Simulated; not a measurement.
A starting guess for YSi$_{2}$:

```
CELL_PARAMETERS angstrom
     -1.79262     1.79262     4.38751
      1.79262    -1.79262     4.38751
      1.79262     1.79262    -4.38751
ATOMIC_POSITIONS crystal
  Y  0.00000 0.00000 0.00000
  Si 0.33530 0.33530 0.00000
  Si 0.66470 0.66470 0.00000
```

Q: What pressure and largest force component does DFT-PBE with PAW potentials find here?

A: 7.1 GPa and 0.90 eV/Å.

Q: Cell and atoms are relaxed under the start's symmetry. What changes?

A: The volume grows by 1.3 % and the energy changes by -354 meV/atom; space group I4/mmm. Structure at the end of this first relaxation, on a coarse k-mesh:
```
CELL_PARAMETERS angstrom
     -1.69072     1.69072     4.99490
      1.69072    -1.69072     4.99490
      1.69072     1.69072    -4.99490
ATOMIC_POSITIONS crystal
  Y  0.00000 0.00000 0.00000
  Si 0.29633 0.29633 0.00000
  Si 0.70367 0.70367 0.00000
```

The cell is a constructed one: a structure type filled with these elements; neither database checked (COD, Materials Project) lists it. COD files the formula under space group No. 191, so this cell is another polymorph or a model. Whether it is the stable phase at ambient conditions was not checked. The cell was relaxed with PBE under the symmetry of its start; whether a distortion lowers the energy is not shown. No spin polarisation was allowed.

Potentials: the later of the program's two PAW sets.
